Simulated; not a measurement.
BaBrF:
Space group P4/nmm, origin choice 1 (No. 129); a = 4.5259 Å, b = 4.5259 Å, c = 7.4697 Å, α = 90.00°, β = 90.00°, γ = 90.00°

| atom | site | symmetry | x | y | z |
|---|---|---|---|---|---|
| Ba | 2c | 4mm | 0.5000 | 0.0000 | 0.1902 |
| Br | 2c | 4mm | 0.0000 | 0.5000 | 0.3490 |
| F | 2a | -4m2 | 0.0000 | 0.0000 | 0.0000 |

Relaxed with r²SCAN in a plane-wave PAW code. Indices refer to the conventional cell of P4/nmm, a = 4.5259 Å, b = 4.5259 Å, c = 7.4697 Å, α = 90.00°, β = 90.00°, γ = 90.00°.

Simulate the powder diffraction pattern (Ag Kα, λ = 0.560885 Å; lines above 1 %) up to 2θ = 30°.

Simulated powder pattern, Ag Kα, λ = 0.560885 Å (kinematic, ideal powder, no thermal factors, no anomalous dispersion; the 30 strongest lines at most, above 1 %, up to 2θ = 30°):

| 2θ (°) | d (Å) | I/Imax (%) | hkl |
|---|---|---|---|
| 4.30 | 7.470 | 3.6 | (001) |
| 8.31 | 3.871 | 22 | (101) |
| 8.61 | 3.735 | 17 | (002) |
| 10.05 | 3.200 | 86 | (110) |
| 11.17 | 2.881 | 100 | (102) |
| 13.25 | 2.430 | 46 | (112) |
| 14.24 | 2.263 | 51 | (200) |
| 14.77 | 2.182 | 11 | (103) |
| 16.41 | 1.965 | 4.5 | (113) |
| 16.51 | 1.954 | 8.0 | (211) |
| 16.66 | 1.935 | 13 | (202) |
| 18.13 | 1.780 | 54 | (212) |
| 18.70 | 1.726 | 29 | (104) |
| 20.03 | 1.613 | 3.9 | (114) |
| 20.19 | 1.600 | 19 | (220) |
| 20.57 | 1.571 | 8.6 | (213) |
| 21.98 | 1.471 | 6.2 | (222) |
| 22.60 | 1.431 | 20 | (310) |
| 23.13 | 1.399 | 13 | (302) |
| 23.58 | 1.372 | 29 | (214) |
| 23.91 | 1.354 | 5.0 | (115) |
| 24.23 | 1.336 | 16 | (312) |
| 26.00 | 1.247 | 6.3 | (205) |
| 27.27 | 1.190 | 16 | (322) |
| 27.65 | 1.174 | 9.0 | (304) |
| 27.97 | 1.160 | 4.9 | (116) |
| 28.70 | 1.131 | 6.2 | (400) |
| 28.98 | 1.121 | 3.0 | (323) |
| 29.76 | 1.092 | 4.0 | (225) |
| 29.80 | 1.091 | 5.8 | (206) |

The first step of the workflow began from a Materials Project structure, measured or hypothetical; the Crystallography Open Database files this formula in space group No. 129, but the cells were not matched. Its standing as an ambient phase is unchecked. Symmetry was held in the r²SCAN relaxation; its stability against distortions is not shown here. Spin–orbit coupling is left out wherever it is not named.

Potentials: the later of the program's two PAW sets.
